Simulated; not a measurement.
TiS₂ (CdI2 type, space group No. 164) at seven volumes, the unnamed program at the LDA level (PAW), shape and atoms relaxed at each. One row is withheld.

```json
[
 {"V (Å³/atom)": "15.709", "P (GPa)": "6.36"},
 {"V (Å³/atom)": "16.227", "P (GPa)": "3.75"},
 {"V (Å³/atom)": "16.745", "P (GPa)": "1.66"},
 {"V (Å³/atom)": "17.263", "P (GPa)": "0.01"},
 {"V (Å³/atom)": "17.781", "P (GPa)": "-1.13"},
 {"V (Å³/atom)": "18.299", "P (GPa)": "-1.87"},
 {"V (Å³/atom)": "18.817", "P (GPa)": "?"}
]
```

**Question.** Fit the shown pressures and predict the withheld one.

**Answer.** P = (3/2)B₀(x^(7/2) − x^(5/2))[1 + (3/4)(B′ − 4)(x − 1)] with x = (V₀/V)^(2/3). Least squares on the six rows gives V₀ = 17.290 Å³/atom, B₀ = 44.0 GPa, B′ = 9.05. At V = 18.817, x = 0.9451 and P = -2.49 GPa. The run itself gave -2.10 GPa.

Space group P-3m1 (CdI2 type). The LDA relaxation kept the symmetry of its start; phonons on a q-mesh show no instability. The run is not spin-polarised. A crystal of weakly bound layers computed without a dispersion correction: the cell and the soft elastic constants depend strongly on that.

Potentials: the later of the program's two PAW sets.
